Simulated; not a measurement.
NiO (nearly rock salt, R-3m), the unnamed program at the PBE level (PAW), all energies at zero smearing, with the estimated change up to a 700 eV cutoff added, with one set of potentials and settings (totals compare only within such a set). Cell of 4 atoms (2 O, 2 Ni): -12811.904 eV.

```csv
element,reference phase,E (eV/atom)
O,"C2/m, 4 atoms in the cell, spin-polarised",-565.0000
Ni,"Fm-3m, 1 atoms in the cell, spin-polarised",-5839.7239
```

Formation energy per atom, worked out: (-12811.904 − 2×(-565.0000) − 2×(-5839.7239))/4 = -0.614 eV/atom (-59 kJ per mol of atoms), at 0 K, without zero-point energy or fitted corrections.

The cell lies within 0.08 Å of space group Fm-3m (rock salt), so the lower symmetry may be a remainder of the relaxation or due to the spin order. Symmetry was held in the PBE relaxation, as lowered by the spin order. Spin order of the final state: antiferromagnetic, chosen from 3 collinear starts compared on coarse meshes (ties went to the first, and starts can fall back to one state), not a proven ground state. Textbook magnetic order: antiferromagnetic. No Hubbard U is applied. The references are the lowest solids computed at this level, not always the standard phases (solids in place of the gases).

Potentials: the later of the program's two PAW sets.
